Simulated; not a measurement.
### Question
Nb2O5 in space group C2/c (No. 15; Nb on 8f, O on 8f, O on 4e, O on 8f) is relaxed with r²SCAN (plane waves, PAW). What lattice parameters of the conventional cell result?

### Answer
a = 12.794 Å, b = 4.893 Å, c = 5.578 Å, β = 104.6°.

### Question
Give the free coordinates with the occupied sites.

### Answer
In one choice of origin and axes:

```tsv
atom	site	symmetry	x	y	z
Nb	8f	1	0.3597	0.2577	0.2490
O	8f	1	0.2055	0.0700	0.1280
O	4e	2	0.0000	0.1057	0.7500
O	8f	1	0.3901	0.0547	0.5267
```

### Question
Is it a metal or does it have a gap at this level?

### Answer
A gap of 3.05 eV, indirect.

The workflow started from a Materials Project entry (that database holds measured and hypothetical structures alike); the Crystallography Open Database files this formula in space group No. 15, but the cells were not matched. Its standing as an ambient phase is unchecked. The cell was relaxed with r²SCAN under the symmetry of its start; whether a distortion lowers the energy is not shown. No spin polarisation was allowed. Spin–orbit coupling is left out wherever it is not named.

Potentials: the later of the program's two PAW sets.
